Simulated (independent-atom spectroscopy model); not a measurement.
Model calculation of the refractive index n = 1 − δ + i β from Henke atomic scattering factors, independent atoms; the tables cover 30 eV to 30 keV.

The intended calculation: Cs₃HoCl₆, density 3.06 g/cm³, photon energy 6403.8 eV.

**Question.** This was typed. What does the program do?

```yaml
formula: Cs6HoCl3
density: 3.06   # g/cm3
photon_energy: 6403.8   # eV
```

**Answer.** It runs and returns δ = 1.225e-05, β = 2.306e-06. The atom counts were typed in reverse order, Cs₆HoCl₃ for Cs₃HoCl₆. The sound input gives δ = 1.277e-05 and β = 1.892e-06.
